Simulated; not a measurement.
# KNa, a known structure type with other elements, at an estimated volume

```yaml
crystal:
  lattice:
    - [0.00000, 3.16478, 3.16478]
    - [3.16478, 0.00000, 3.16478]
    - [3.16478, 3.16478, 0.00000]
  atoms:
    - { symbol: Na, position: [0.00000, 0.00000, 0.00000] }
    - { symbol: K, position: [0.50000, 0.50000, 0.50000] }
```

Single point with r2SCAN, no spin polarisation. Cutoff 500 eV, PAW datasets, 9×9×9 Γ-centred k mesh, methfessel-paxton filling (width 0.1628 eV).

Problem. What do density and ELF say about some of the short contacts?

Solution. Na–K at 3.16 Å: least valence density 0.04 e/Å³ and ELF 0.05 there. Both are smooth PAW fields, read partly inside the augmentation spheres.

Problem. Are the atoms at rest?

Solution. The forces vanish by the symmetry of the sites.

Problem. Which element gives electrons and which takes them?

Solution. Bader charges in e: K +0.35, Na -0.32. In the mean K gives up most and Na takes most. There are 2 density maxima away from the nuclei.

Problem. What is the formation energy?

Solution. 0.59 eV an atom against the elements' usual phases (free molecules for gases, crystals otherwise, with no correction for O₂ or N₂), so at this geometry it isn't bound against them. Relaxing would lower it.

Problem. What happens at the Fermi level?

Solution. It is a metal, with about 1.1 states/eV a cell as the mean within 0.25 eV of the Fermi level.

Problem. Is the cell too large or too small?

Solution. The pressure is 8.2 GPa (compression positive), so with the atoms held at these fractions the cell would first expand.

Origin: a known structure type with other elements, at an estimated volume, so it need not be a known compound. Caveats: wide smearing.

Cost: the run behind this (2 atoms in its input) took 19 s on one thread (processor not recorded). The program was a development build.
